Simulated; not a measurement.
Field gradients of Ba2Cd3P4H2O16 from run to run

Cell of run 1: a refined structure from the COD, its atoms then relaxed with PBE in this cell.

```cif
data_Ba2Cd3P4H2O16
_symmetry_space_group_name_H-M 'P2_1/c'
_symmetry_Int_Tables_number 14
_cell_length_a 8.0920
_cell_length_b 9.1506
_cell_length_c 9.8208
_cell_angle_alpha 90.000
_cell_angle_beta 100.868
_cell_angle_gamma 90.000
loop_
_atom_site_label
_atom_site_type_symbol
_atom_site_symmetry_multiplicity
_atom_site_Wyckoff_symbol
_atom_site_fract_x
_atom_site_fract_y
_atom_site_fract_z
Ba Ba 4 e 0.0777 0.0203 0.2333
Cd5 Cd 2 d 0.5000 0.0000 0.5000
Cd7 Cd 4 e 0.6077 0.1392 0.1078
H H 4 e 0.1080 0.1659 0.5817
P15 P 4 e 0.3605 0.2977 0.2721
P19 P 4 e 0.8566 0.2161 0.4478
O23 O 4 e 0.3889 0.1343 0.3100
O27 O 4 e 0.1678 0.3264 0.2295
O31 O 4 e 0.4354 0.3996 0.3946
O35 O 4 e 0.4448 0.3252 0.1448
O39 O 4 e 0.8506 0.3777 0.4959
O43 O 4 e 0.0478 0.1629 0.4778
O47 O 4 e 0.7526 0.1220 0.5301
O51 O 4 e 0.8116 0.2019 0.2894
```

One atom of each set is listed.

All runs are DFT with the program (plane waves and PAW, scalar-relativistic unless spin–orbit coupling is named, Γ-centred meshes, Fermi–Dirac smearing where given) in this cell.

Run 1: PBE, atoms relaxed; 420 eV, 3×3×3 k-points, smearing 0.02 eV.
Run 2: r2SCAN, at the relaxed atoms; 500 eV, 3×3×3 k-points, smearing 0.02 eV.
Run 3: PBE, gradients read without the response of the cores, at the relaxed atoms; 420 eV, 3×3×3 k-points, smearing 0.02 eV.
Run 4: PBE, at the relaxed atoms; 350 eV, 3×3×3 k-points, smearing 0.02 eV; this cutoff lies below the one recommended for these PAW files.

```csv
run,Ba V_zz (η),Cd7 V_zz (η),O31 V_zz (η),O35 V_zz (η),O39 V_zz (η)
1,-5.16 (0.90),8.35 (0.75),8.87 (0.89),9.11 (0.74),7.84 (0.30)
2,-5.46 (0.90),9.07 (0.74),8.95 (0.82),9.21 (0.66),8.15 (0.27)
3,?,?,?,?,?
4,-5.15 (0.91),8.35 (0.74),8.75 (0.89),8.98 (0.74),7.73 (0.30)
```

V_zz in 10²¹ V/m²; 5 of the 14 sets of like atoms are followed.

Problem. Estimate the row of run 3.

Solution. Ba: -5.06 (0.89); Cd7: 7.73 (0.75); O31: 9.15 (0.88); O35: 9.39 (0.74); O39: 8.08 (0.30). It lies nearest to run 1, from whose tensors on these sites it differs by 0.62 at most (largest principal value of the difference, on Cd7). Taken one at a time, the functional (r2SCAN with its higher cutoff) moves the tensors on these sites by up to 0.73 (largest principal value of the change, on Cd7), the response of the cores by 0.62 (Cd7), the cutoff by 0.13 (O35).

Without spin–orbit coupling (the program notes it for Ba and Cd) the gradients can shift by some per cent, and by up to a factor of two, as the program warns. In run 2 the atoms aren't at the calculated equilibrium (largest force 0.66 eV/Å). The entry's hydrogen positions were far off; the other atoms hardly move on relaxation.

Run times: 4 timed runs behind this (inputs of 54 atoms) took 54 s to 5.1 min of wall time each, on 4 threads of Arm Neoverse V2. Launch command: `dft run input.yaml --threads 4 --pin off --max-ram 8192MiB --backend cpu --events-out ev --progress --plain --runs-dir out`. The hosts were shared, and the program was a development build.
